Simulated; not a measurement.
AlGa$_{3}$N$_{4}$ in space group P-43m (No. 215; Al on 1a, Ga on 3c, N on 4e) under volume change, r²SCAN (plane waves, PAW), atoms relaxed at each volume in a fixed cubic cell.

```tsv
V (Å³/atom)	E − E(relaxed) (meV/atom)	P (GPa)	gap on the k-mesh (eV)
10.128	66.3	22.99	3.51
10.462	___	___	___
10.796	___	___	___
11.129	0.0	0.01	2.82
11.463	5.9	-5.56	2.60
11.797	22.6	-10.31	2.39
12.131	48.4	-14.38	2.20
```

### Question
What belongs in the gaps?

### Answer

- 10.796, E − E(relaxed) (meV/atom): 6.6
- 10.796, P (GPa): 6.51
- 10.796, gap on the k-mesh (eV): 3.04
- 10.462, E − E(relaxed) (meV/atom): 27.9
- 10.462, P (GPa): 14.11
- 10.462, gap on the k-mesh (eV): 3.27

### Question
What does a third-order Birch–Murnaghan fit give for V₀, B₀ and B′?

### Answer
V₀ = 11.13 Å³/atom, B₀ = 200 GPa, B′ = 4.2.

### Question
How does the gap respond to pressure near equilibrium?

### Answer
dE_g/d ln V ≈ -7.3 eV, so dE_g/dP = −(dE_g/d ln V)/B₀ ≈ 37 meV/GPa (for the gap sampled on this mesh).

The first step of the workflow began from a Materials Project structure, measured or hypothetical; the Crystallography Open Database copy checked does not list it. With Al and Ga taken as one species the cell has the higher symmetry F-43m, so it may be an ordered model of a mixed-site phase. Whether it is the stable phase at ambient conditions was not checked. Symmetry was held in the r²SCAN relaxation; its stability against distortions is not shown here. Scalar-relativistic: spin–orbit coupling is off unless named, which matters more the heavier the elements.

Potentials: the later of the program's two PAW sets.
